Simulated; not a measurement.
Values for one crystal, relaxed and computed with an electronic-structure code at the r²SCAN level (PAW); other levels are named.

- Volume per atom: 14.70 Å³
- Electronic character: metallic (no gap)
- Density of states at the Fermi level: 0.08 states/eV per atom (mean over ±0.08 eV)
- Formation energy from the elements (no fitted shifts): -0.76 eV/atom

Question: Which compound is it?
A) LuTl, L1₀ or tetragonal B2
B) Pb2Au, I4/mcm (Pb on 8h, Au on 4a)
C) MnPt, L1₀ or tetragonal B2
D) Hf2Ga, I4/mcm (Hf on 8h, Ga on 4a)

Answer: C, MnPt, L1₀ or tetragonal B2

Space group P4/mmm (L1₀ or tetragonal B2). The first step of the workflow began from a Materials Project structure, measured or hypothetical; the Crystallography Open Database files this formula in space group No. 123, but the cells were not matched. Its standing as an ambient phase is unchecked. The cell keeps a stress of up to 0.2 GPa. The cell was relaxed with r²SCAN under the symmetry of its start, as lowered by the spin order; its stability against distortions is not shown here. The final state is antiferromagnetic, chosen from 5 collinear starts compared on coarse meshes (ties went to the first, and starts can fall back to one state), not a proven ground state. Other orbital occupations within this spin state were not tried. The references are the lowest solids computed at this level, not always the standard phases. The manganese reference at this level is an antiferromagnetic Cmcm phase, not α-Mn (plain r²SCAN puts it about 0.13 eV/atom below the α-Mn state found). Spin–orbit coupling is left out wherever it is not named.

Potentials: the later of the program's two PAW sets.
